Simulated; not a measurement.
Calculated O-17 NMR of the central transition for CaB3H3O7

Cell: a COD entry, ions relaxed with PBE at fixed cell.

```cif
data_CaB3H3O7
_symmetry_space_group_name_H-M 'P2_1/c'
_symmetry_Int_Tables_number 14
_cell_length_a 7.2490
_cell_length_b 8.1420
_cell_length_c 8.3860
_cell_angle_alpha 90.000
_cell_angle_beta 98.330
_cell_angle_gamma 90.000
loop_
_atom_site_label
_atom_site_type_symbol
_atom_site_symmetry_multiplicity
_atom_site_Wyckoff_symbol
_atom_site_fract_x
_atom_site_fract_y
_atom_site_fract_z
Ca Ca 4 e 0.9261 0.7920 0.1131
B5 B 4 e 0.6889 0.9607 0.3325
B9 B 4 e 0.2218 0.8533 0.8884
B13 B 4 e 0.5169 0.8103 0.7852
H17 H 4 e 0.6465 0.9534 0.5680
H21 H 4 e 0.3139 0.9539 0.1166
H25 H 4 e 0.1380 0.8850 0.4222
O29 O 4 e 0.0780 0.7778 0.3833
O33 O 4 e 0.1689 0.9556 0.7453
O37 O 4 e 0.6625 0.7914 0.2615
O41 O 4 e 0.7557 0.9467 0.5073
O45 O 4 e 0.2018 0.9561 0.0367
O49 O 4 e 0.4047 0.7787 0.8985
O53 O 4 e 0.4926 0.9515 0.6933
```

One atom of each set is listed.

The numbers come from a DFT calculation (r2SCAN, plane waves and PAW, scalar-relativistic, 500 eV cutoff, Γ-centred 3×3×3 k-points, Fermi–Dirac smearing 0.02 eV).

O-17 has I = 5/2 and Q = -25.58 mb (Pyykkö 2018); at 16.4 T its Larmor frequency is ν₀ = 94.7 MHz. Only the quadrupole interaction is simulated: positions count from each site's isotropic chemical shift, and shift anisotropy, dipolar and J coupling are left out.

(1) What does the O-17 spectrum (static powder) show for each site?

## Answers

(1) 

```
site                                                         first shell  C_Q (MHz)     η  P_Q (MHz)  δ_QIS (ppm)  breadth (kHz)
 O29  1 H at 1.01 Å, 1 B at 1.49 Å, angle 110°; also 2 Ca at 2.37–2.42 Å      -6.03  0.70       6.50        -28.3           19.6
 O33                 2 B at 1.47 Å, angle 121°; also 2 Ca at 2.52–2.80 Å      -5.44  0.58       5.73        -22.0           14.9
 O37            2 B at 1.38–1.50 Å, angle 123°; also 2 Ca at 2.43–3.34 Å      -5.26  0.28       5.32        -19.0           11.4
 O41    1 H at 1.00 Å, 1 B at 1.48 Å; also 1 H at 1.64 Å, 1 Ca at 2.40 Å      -5.83  0.95       6.65        -29.6           21.0
 O45  1 H at 0.98 Å, 1 B at 1.52 Å, angle 112°; also 2 Ca at 2.51–2.56 Å      -7.57  0.65       8.09        -43.7           30.0
 O49                                      2 B at 1.36–1.45 Å, angle 121°      -5.52  0.48       5.73        -21.9           14.4
 O53                              2 B at 1.38–1.49 Å; also 1 H at 1.64 Å      -5.12  0.47       5.31        -18.8           12.3
```

δ_QIS = −(ν_Q²/30ν₀²)[I(I+1) − 3/4](1 + η²/3) × 10⁶ ppm with ν_Q = 3|C_Q|/[2I(2I−1)]; it falls as 1/B₀² in ppm, and the breadth as 1/B₀ in kHz.


The largest force is 0.4 eV/Å, so the atoms aren't at the calculated equilibrium and relaxing them would move these values. The entry's hydrogen positions were far off; the other atoms hardly move on relaxation.

The run behind this (56 atoms in its input) took 4.5 min of wall time on one thread of Arm Neoverse V1. Launch command: `dft run input.yaml --threads 1 --pin off --max-ram 3072MiB --backend cpu --events-out ev --progress --plain --runs-dir out`. The host was shared, so the time is rough. The program was a development build.
